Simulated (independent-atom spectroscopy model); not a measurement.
Model calculation of the specular X-ray reflectivity by Parratt recursion with Névot-Croce roughness and Henke factors; no beam divergence or background; θ is the grazing angle of incidence, not 2θ. Photon energy 8047.8 eV (λ = 1.5406 Å).

Question: A film of Pt lies on SiC (density 3.21 g/cm³, roughness 0.64 nm). What thickness, density and surface roughness give this curve?

(θ (°), log₁₀ R): (0.070, -0.01), (0.090, -0.01), (0.110, -0.02), (0.130, -0.02), (0.150, -0.02), (0.170, -0.03), (0.190, -0.03), (0.210, -0.04), (0.230, -0.04), (0.250, -0.04), (0.270, -0.05), (0.290, -0.05), (0.310, -0.06), (0.330, -0.07), (0.350, -0.07), (0.370, -0.08), (0.390, -0.09), (0.410, -0.10), (0.430, -0.11), (0.450, -0.13), (0.470, -0.15), (0.490, -0.18), (0.510, -0.23), (0.530, -0.31), (0.550, -0.45), (0.570, -0.63), (0.590, -0.76), (0.610, -0.90), (0.630, -1.03), (0.650, -1.06), (0.670, -1.25), (0.690, -1.33), (0.710, -1.28), (0.730, -1.45), (0.750, -1.64), (0.770, -1.53), (0.790, -1.54), (0.810, -1.80), (0.830, -1.90), (0.850, -1.73), (0.870, -1.77), (0.890, -2.04), (0.910, -2.14), (0.930, -1.95), (0.950, -1.94), (0.970, -2.19), (0.990, -2.39), (1.010, -2.19), (1.030, -2.10), (1.050, -2.27)

Answer: The curve was made with thickness 42.8 nm, density 18.34 g/cm³ and roughness 0.34 nm. In a fit the fringe spacing fixes the thickness, the fringe contrast, and the critical angle where the film's is the higher one, the density, and the decay at high angle the roughness.
